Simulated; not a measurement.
TaAl (CsCl type), relaxed with PBE (plane waves, PAW): a = b = c = 3.225 Å, α = β = γ = 90.00°.

* **ΔH_f (eV/atom)**: 0.09
* **B₀ by P(V) fit (GPa)**: 151

### Question
The same phase is relaxed and computed with PBEsol in the same code. What are the cell and these values now?

### Answer
a = b = c = 3.1962 Å, α = β = γ = 90.00°.

* **ΔH_f (eV/atom)**: 0.10
* **B₀ by P(V) fit (GPa)**: 161

Typed or built starts, not in the databases checked: TaAl, CsCl type. Unstable at this level: TaAl, CsCl type with PBEsol. All cells were relaxed under the symmetry of their starts (and spin orders); stability against distortions was not tested throughout. Rows with no word on spin ran without spin polarisation. Scalar-relativistic: spin–orbit coupling is off unless named, which matters more the heavier the elements.

Potentials: the earlier of the program's two PAW sets. The files were generated under PBE; for other functionals the program regenerates the frozen cores, and for LDA and PBEsol the local potential too.

The program is a plane-wave DFT code.

Formation energies count from the lowest solids of the elements computed at the same level, not from gases.
